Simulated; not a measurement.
CdO (rock salt)

```yaml
crystal:
  lattice:
    - [0.00000, 2.35307, 2.35307]
    - [2.35307, 0.00000, 2.35307]
    - [2.35307, 2.35307, 0.00000]
  atoms:
    - { symbol: O, position: [0.00000, 0.00000, 0.00000] }
    - { symbol: Cd, position: [0.50000, 0.50000, 0.50000] }
```

This relaxed cell (volume V₀) is scaled evenly in all directions, its shape held. Symmetry pins the atoms to their sites.

These are r2SCAN (plane waves to 500 eV, PAW, scalar-relativistic) values and carry that method's errors. k mesh 12×12×12 (Γ-centred), Fermi-Dirac smearing 0.05 eV. Compression counts positive. CdO was relaxed with its symmetry unable to fall.

At one point of the scan the stress tensor (GPa) is:

```
  -13.5      0.0      0.0
    0.0    -13.5      0.0
    0.0      0.0    -13.5
```

Task: Which point is it?
A. V/V₀ = 1.128
B. V/V₀ = 1.032
C. V/V₀ = 1.096
D. V/V₀ = 1.064

Result: A, V/V₀ = 1.128

(A scan under strain: stresses follow from slopes of the energy per volume, elastic moduli from its curvatures.)
